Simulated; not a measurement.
## A decomposition energy, worked out: NaTe2

The calculation used DFT PBE, scalar-relativistic, plane waves, PAW. All cells share a 420 eV cutoff and Γ-centred k meshes spaced at most about 0.3 Å⁻¹ (about 0.25 or finer for metals, 2π included). No spin polarisation.

Formation energies are uncorrected and refer to the elements' standard structures at the same level.

Temperature and zero-point effects are left out. These runs have no spin–orbit coupling, which can matter for Te. In NaTe2 Fm-3m an odd number of electrons in the primitive cell allows no gap without spin; a larger cell or a magnetic state could open one. The reference form of Te is held partly by dispersion forces, which this level lacks.

A trial structure of NaTe2 (reached from: CeH2 type (Fm-3m); relaxed: space group Fm-3m (No. 225), a = 7.207 Å) has a formation energy of -0.183 eV/atom. At its composition the lowest mixture among the elements and 2 reference phases computed alike (others may be missing) consists of these:

```json
{"phase": "Na2Te (Fm-3m)", "source": "COD", "ΔE_f (eV/atom)": "-0.940"}
{"phase": "NaTe3 (P-3c1)", "source": "Materials Project", "ΔE_f (eV/atom)": "-0.389"}
```

Question: Write the balanced decomposition and find its energy per atom, per formula unit and per mole of formula units.

Answer: Balancing Na and Te gives 5 NaTe2 → Na2Te + 3 NaTe3. The left side holds 15 atoms, and the products take 3/15 (Na2Te) and 12/15 (NaTe3) of them. The mixture therefore lies at 3/15 × (-0.940) + 12/15 × (-0.389) = -0.499 eV/atom. The reaction energy is -0.499 − (-0.183) = -0.316 eV/atom. Times 3 atoms that is -0.948 eV per NaTe2, and times 96.485 it is -91 kJ per mole of NaTe2. Decomposition is downhill, so the trial structure is unstable against this mixture.
